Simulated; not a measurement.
InSb:
```
CELL_PARAMETERS angstrom
      4.62208     0.00000     0.00000
     -2.31104     4.00284     0.00000
      0.00000     0.00000    28.00000
ATOMIC_POSITIONS crystal
  In 0.33333 0.66667 0.51281
  Sb 0.66667 0.33333 0.48719
```
Free-standing layer in the xy plane with vacuum along z and no interaction between images.

Relaxed with r²SCAN+D4. Special points in fractions of this cell's reciprocal vectors: Γ (0.000, 0.000, 0.000); M (0.500, 0.000, 0.000); K (0.333, 0.333, 0.000).

List the band energies nearest the valence-band maximum at these points for DFT-r²SCAN+D4 with PAW potentials.

In eV from the valence-band maximum; about four levels below and three above (degenerate sets whole), none deeper than 8.9 eV; … stands for higher levels left out; points with the same levels are listed once.

```tsv
k	below	above
Γ	-2.22 0.00 0.00	1.13 3.34 …
M	-8.48 -5.15 -1.26 -0.47	1.60 2.66 …
K	-8.26 -5.24 -2.53 -0.03	1.61 …
```

Space group P3m1 (buckled honeycomb). The layer was typed in or built on a layer type; whether it exists free-standing was not checked. The r²SCAN+D4 relaxation kept the symmetry of its start; whether a distortion lowers the energy is not shown. Spin–orbit coupling is left out wherever it is not named.

Potentials: the later of the program's two PAW sets.
